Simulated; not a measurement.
Input file:

```yaml
crystal:
  lattice:
    - [4.4248723992, 0.0, 0.0]
    - [0.0, 4.4248723992, 0.0]
    - [0.0, 0.0, 4.4248723992]
  atoms:
    - { symbol: Ca, position: [0.0, 0.0, 0.0], spin: 0.11 }
    - { symbol: Cr, position: [0.5, 0.5, 0.0], spin: 4.24 }
    - { symbol: Cr, position: [0.5, 0.0, 0.5], spin: 4.24 }
    - { symbol: Cr, position: [0.0, 0.5, 0.5], spin: 4.24 }
basis:
  ecutwfc: 420
kpoints:
  mp_grid: { grid: [10, 10, 10] }
hamiltonian:
  xc: pbe
scf:
  occupations: { method: gaussian, width: 0.1 }
output:
  forces: true
  stress: true
  eigenvalues: true
  populations: true
magnetization:
  spin_polarized: true
```

It can be run as
```bash
dft run input.yaml --threads 1 --pin off --backend cpu --events-out ev --progress --plain --runs-dir out  # memory cap (--max-ram) not shown
```

The calculation used DFT PBE, scalar-relativistic, plane waves, PAW.

Abridged output:

```
Pseudopotentials: kind: paw
Pseudopotential: Ca, paw, valence charge 10, recommended cutoff 420 eV (normal)
Pseudopotential: Cr, paw, valence charge 14, recommended cutoff 420 eV (normal)
Functional definition: PBE
Crystal: 4 atoms, lattice volume = 86.637 Å³
Basis set: ecut = 420 eV, 1743 PW (Γ), exchange–correlation on 60×60×60 points (8 copies of the dense FFT grid, shifted against one another)
Bands: 39, of which v1, the nominal top of the filled ones, is band 26 counted from 1 (25 counted from 0)
Symmetry: 48 space group operations
Space group: Pm-3m (ITA 221), of the structure as read, at distance tolerance 4.4e-5 Å
Magnetic group: BNS 221.92 (UNI 1594), of the structure as read, at distance tolerance 4.4e-5 Å
k-points: 56 of 1000
Initial density: superposition of atomic densities (chi_scale 0.1, normalization cell, long waves kept (reshape's long-wave potential 0.00 eV rms))
Starting moments: Σ|m| = 12.83 μB on 4 of 4 sites
Initial wavefunctions: pseudopotential atomic-orbital guess
Functional: x = pbe(κ = 0.804, μ = 0.21951497), c = pbe(β = 0.06672455)
SCF iter   1: F=—  HF=-11946.939655 eV  |F-HF|=—  |Δ(HF+E_count)|=         —  Δρ=1.40e-1 (↑1.40e-1 ↓2.86e-2) dr2=2.93e1  dr2_m=3.03e0  M=10.147 μB ∫|m|=10.148 μB  β_m=0.30  ethr=3.10e-3  ⟨swp⟩=7.7  Hψ=19831  notcnv=0
Mixer restart at iter 1: flushing history
spin=Collinear: Kerker preconditioning applied to the charge; magnetization (m = ρ↑ − ρ↓) channel mixes plain (no charge-response kernel on spin).
SCF iter   2: F=—  HF=-11945.890589 eV  |F-HF|=—  |Δ(HF+E_count)|=    1.05e0  Δρ=2.65e-2 (↑2.61e-2 ↓2.65e-2) dr2=4.40e0  dr2_m=3.30e-2  M=12.055 μB ∫|m|=12.059 μB  β_m=0.34  ethr=3.10e-3  ⟨swp⟩=3.0  Hψ=9951  notcnv=0  defer=181
SCF iter   3: F=—  HF=-11945.522246 eV  |F-HF|=—  |Δ(HF+E_count)|=   3.68e-1  Δρ=2.01e-2 (↑1.81e-2 ↓2.01e-2) dr2=9.82e-1  dr2_m=1.74e-1  M=12.458 μB ∫|m|=12.466 μB  β_m=0.67  ethr=3.10e-3  ⟨swp⟩=2.6  Hψ=7259  notcnv=0  defer=171
SCF iter   4: F=—  HF=-11945.214221 eV  |F-HF|=—  |Δ(HF+E_count)|=   3.08e-1  Δρ=1.73e-2 (↑1.73e-2 ↓5.03e-3) dr2=1.46e-1  dr2_m=8.68e-2  M=12.868 μB ∫|m|=12.876 μB  β_m=0.84  ethr=1.89e-3  ⟨swp⟩=3.0  Hψ=7557  notcnv=0  defer=174
SCF iter   5: F=—  HF=-11945.271340 eV  |F-HF|=—  |Δ(HF+E_count)|=   5.71e-2  Δρ=7.98e-3 (↑7.98e-3 ↓1.33e-3) dr2=5.18e-2  dr2_m=1.37e-2  M=12.928 μB ∫|m|=12.934 μB  β_m=0.86  ethr=2.81e-4  ⟨swp⟩=2.4  Hψ=7216  notcnv=0  defer=186
SCF iter   6: F=—  HF=-11945.267901 eV  |F-HF|=—  |Δ(HF+E_count)|=   3.44e-3  Δρ=1.34e-3 (↑1.34e-3 ↓5.37e-4) dr2=9.27e-4  dr2_m=4.63e-4  M=12.805 μB ∫|m|=12.812 μB  β_m=0.87  ethr=9.97e-5  ⟨swp⟩=2.3  Hψ=7058  notcnv=0  defer=186
SCF iter   7: F=—  HF=-11945.268098 eV  |F-HF|=—  |Δ(HF+E_count)|=   1.97e-4  Δρ=3.19e-4 (↑3.19e-4 ↓2.80e-4) dr2=1.32e-4  dr2_m=2.44e-5  M=12.810 μB ∫|m|=12.818 μB  β_m=0.93  ethr=1.78e-6  ⟨swp⟩=2.4  Hψ=6101  notcnv=0  defer=186
SCF iter   8: F=—  HF=-11945.268232 eV  |F-HF|=—  |Δ(HF+E_count)|=   1.34e-4  Δρ=1.55e-4 (↑1.55e-4 ↓7.90e-5) dr2=1.62e-5  dr2_m=7.93e-6  M=12.816 μB ∫|m|=12.825 μB  β_m=0.97  ethr=2.54e-7  ⟨swp⟩=2.5  Hψ=6219  notcnv=0  defer=186
SCF iter   9: F=—  HF=-11945.268241 eV  |F-HF|=—  |Δ(HF+E_count)|=   9.14e-6  Δρ=2.21e-5 (↑2.21e-5 ↓1.75e-5) dr2=1.29e-6  dr2_m=8.52e-8  M=12.816 μB ∫|m|=12.825 μB  β_m=0.98  ethr=3.12e-8  ⟨swp⟩=2.0  Hψ=5484  notcnv=0  defer=186
SCF iter  10: F=—  HF=-11945.268241 eV  |F-HF|=—  |Δ(HF+E_count)|=   2.02e-7  Δρ=3.24e-6 (↑3.24e-6 ↓2.59e-6) dr2=4.27e-8  dr2_m=1.42e-9  M=12.817 μB ∫|m|=12.825 μB  β_m=0.99  ethr=2.48e-9  ⟨swp⟩=2.1  Hψ=5453  notcnv=0  defer=186
SCF iter  11: F=-11945.268241 eV  HF=-11945.268241 eV  |F-HF|=2.20e-8  |Δ(HF+E_count)|=   5.15e-9  Δρ=4.99e-6 (↑4.99e-6 ↓7.09e-7) dr2=2.62e-8  dr2_m=5.26e-9  M=12.817 μB ∫|m|=12.825 μB  ethr=8.20e-11  ⟨swp⟩=7.5  Hψ=14918  notcnv=0
SCF 1 converged in 11 iterations: F = -11945.268241 eV  dr2 = 2.62e-8
WARN: an SCF from ferrimagnetic starting moments (0.11, 4.24, -4.24, 4.24 Bohr magnetons, atom by atom) was not made, by what the run has read of turns of its moments that order reads lower: the deck asks for what bars it, or types moments that do (magnetization.spin_polarized, in the input reference, names some of the keys), or the run goes by scf.lower_state_search: light, the default, which as a rule tries one only behind a close that has lost an order of both signs, or on which an open d or half-filled 4f shell of a PAW file has lost a moment that was set nearer to Hund's than to what is left; or, under a Hubbard U, one that names an f shell that the input leaves bare beside given moment ...
SCF converged after 11 iterations
Magnetization: 12.8170 μB (32.4085 up, 19.5915 down)
Absolute magnetization: 12.8258 μB (∫|ρ↑−ρ↓|, with the PAW one-centre terms)
Spin contamination: 0.1154 ħ² per cell (⟨S²⟩ above its minimum at these occupations)
Per-site moments (μB) at R_I (Å): [(0.11178352, 1.29065362), (3.88223026, 1.29065362), (3.88223026, 1.29065362), (3.88223026, 1.29065362)]
Free energy (F): -11945.268241 eV
Harris-Foulkes:  -11945.268241 eV  (|F-HF|=2.20e-8)
Internal energy: -11945.239910 eV  (E = F + TS)
E sigma→0 (E₀):  -11945.254075 eV
Entropy (-TS):   -0.028331 eV (-7.083 meV/atom)
Fermi energy:    9.634707 eV
--- Per-component energies (eV) ---
  E_band       = -918.351370
  E_kinetic    = 1298.438730
  E_local      = -5904.146665  (includes V_loc(G=0)·N_el)
  E_nonlocal   = 321.381571
  E_hartree    = 2432.488651
  E_xc         = -547.205870
  E_vxc        = -693.346714  (∫ρ·V_xc dr)
  E_paw        = -4459.113103  (= ΣΔE_a)
  E_vpaw       = -805.643589  (= ΣTr[D̂ρ^β])
  E_aug_tail   = 0.001127  (compensation charges beyond the density's cutoff)
  E_ewald      = -5087.084351
  E_smearing   = -0.028331  (= −TS)
--- Forces (eV/Å), atoms counted from 1 ---
  atom   1  Ca     0.00000000     0.00000000     0.00000000
  atom   2  Cr     0.00000000     0.00000000     0.00000000
  atom   3  Cr     0.00000000     0.00000000     0.00000000
  atom   4  Cr     0.00000000     0.00000000     0.00000000
--- Stress (GPa, compression-positive) ---
       -0.761875       0.000000       0.000000
        0.000000      -0.761875       0.000000
        0.000000       0.000000      -0.761875
  P = ⅓ Tr σ = -0.7619 GPa (-7.619 kbar)
--- Band table (eV; the first three rows and the last of 112) ---
  k-point 0 ↑: bands = ["-62.8715", "-62.8585", "-62.8585", "-34.2743", "-34.2743", "-34.2743", "-34.2262", "-34.2262", "-34.2262", "-34.2020", "-34.2020", "-34.2020", "-30.5612", "-11.6343", "-11.6343", "-11.6343", "3.4579", "6.8363", "6.9200", "6.9200", "7.2901", "7.2901", "7.2901", "8.6295", "8.6295", "8.6295", "9.2310", "9.2310", "9.6517", "9.8179", "9.8179", "9.8179", "10.9794", "10.9794", "10.9794", "12.5976", "12.5976", "14.6086", "14.6086"]
  k-point 1 ↑: bands = ["-62.8712", "-62.8588", "-62.8585", "-34.2734", "-34.2734", "-34.2727", "-34.2264", "-34.2264", "-34.2262", "-34.2039", "-34.2027", "-34.2027", "-30.5610", "-11.6377", "-11.6344", "-11.6344", "3.5457", "6.8567", "6.9330", "6.9776", "7.3156", "7.3186", "7.3186", "8.6007", "8.6362", "8.6362", "9.1967", "9.2323", "9.6168", "9.6306", "9.6306", "9.8180", "10.5055", "11.1540", "11.1540", "12.5825", "12.9132", "14.5546", "14.5546"]
  k-point 2 ↑: bands = ["-62.8704", "-62.8596", "-62.8585", "-34.2706", "-34.2706", "-34.2678", "-34.2273", "-34.2273", "-34.2264", "-34.2093", "-34.2047", "-34.2047", "-30.5604", "-11.6466", "-11.6346", "-11.6346", "3.8050", "6.8218", "7.0237", "7.1419", "7.3889", "7.4039", "7.4039", "8.5191", "8.6421", "8.6421", "9.0974", "9.2311", "9.2769", "9.2769", "9.5160", "9.6807", "9.8182", "11.4533", "11.4533", "12.5387", "13.3586", "14.4991", "14.4991"]
  k-point 55 ↓: bands = ["-59.1496", "-59.1496", "-59.1496", "-30.6602", "-30.5959", "-30.5959", "-30.5959", "-30.5560", "-30.5560", "-30.5249", "-30.5249", "-30.5249", "-30.5003", "-11.6026", "-11.6026", "-11.6026", "8.4477", "8.4477", "8.4477", "9.3733", "9.9707", "10.5502", "10.5502", "10.5502", "11.3841", "11.3841", "11.3841", "11.7620", "11.7620", "11.7620", "12.0817", "12.0817", "13.0694", "13.0694", "13.0694", "14.0978", "14.0978", "14.0978", "15.1827"]
--- Löwdin populations: 4 sites ---
  site symbol q [e]    m [muB]
     0     Ca      8.9487     0.0323
     1     Cr     14.0843     4.1809
     2     Cr     14.0843     4.1809
     3     Cr     14.0843     4.1809
  spilling = 0.015356 (of n_electrons = 52.000000)
```

The calculation finished and met its thresholds.

The state reached may not be the lowest one. The program reads another magnetic order as possibly lower. Only parallel moments were tried here.

Timing: the PBE single point behind this (4 atoms in its input) took 31 s on one thread (processor not recorded). The program was a development build.
